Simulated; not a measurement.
Input:

Relaxed Mg$_{2}$Si (antifluorite type, space group Fm-3m):

```xyz
3
Lattice="0.0000 3.1822 3.1822 3.1822 0.0000 3.1822 3.1822 3.1822 0.0000" Properties=species:S:1:pos:R:3 pbc="T T T"
Si     0.0000     0.0000     0.0000
Mg     1.5911     1.5911     1.5911
Mg     4.7733     4.7733     4.7733
```

The atoms are displaced by Q × the pattern below (from a DFPT mode at Γ, largest move 1; Q in Å), at fixed cell. It is one choice among 3 degenerate patterns.

```
atom      x      y       z
----  -----  -----  ------
Mg2   0.000  0.000   1.000
Mg3   0.000  0.000  -1.000
```

Atoms not listed stay in place.

Computed with PBE (plane waves to 420 eV, PAW, scalar-relativistic). k mesh 9×9×9 (Γ-centred), Fermi-Dirac smearing 0.05 eV. Energies are smeared free energies. As the smearing reaches across the gap at some points, energies and forces of such displacements shift with the k mesh and the smearing. Mg2Si was relaxed with its symmetry unable to fall. The PAW data are the program's earlier set. The zero of ΔE is the undisplaced structure.

The scan covers Q from -0.180 to 0.180 Å in 13 points.

Task: Which space group does the distorted structure have?

Result: Immm (No. 71), lowered from Fm-3m.

Task: Is this a single well or a double well?

Result: A single well with its minimum at or next to zero displacement.

Task: Is the energy the same for equal positive and negative displacements?

Result: Even: the same for both signs.

Task: What is the energy change at Q = 0.180 Å?

Result: 196 meV/cell.

Task: What harmonic wavenumber does the curvature at Q = 0 give?

Result: 255 cm⁻¹.

(For displaced atoms, the force is minus the slope of the energy, and its curvature is a force constant, which sets phonon frequencies.)
